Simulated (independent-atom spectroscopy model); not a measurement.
Simulated ion backscattering from a thin film (Rutherford cross sections with L'Ecuyer screening, mean atomic weights, no energy loss or resonances); ideal resolution, and atoms about as light as the ion give no peak. Conditions: 2 MeV ⁴He ions, scattering angle 165°.

Problem. Which composition gives this spectrum?

```
energy (keV)  relative intensity
         433                0.94
        1716               100.0
        1787                41.5
```

In this model the signal per atom, relative to the largest, is 0.00565 for the peak at 433, 0.603 for the peak at 1716, 1.00 for the peak at 1787.

A. CeB₂Rh₃
B. Ce₂B₆Rh₉
C. CeBRh₃
D. CeB₄Rh₄

Solution. D. Assignments: 433 B, 1716 Rh, 1787 Ce. Intensity over signal per atom gives B 0.94/0.00565 ≈ 170, Rh 100.0/0.603 ≈ 170, Ce 41.5/1.00 ≈ 41, in the ratio 4 : 4 : 1.
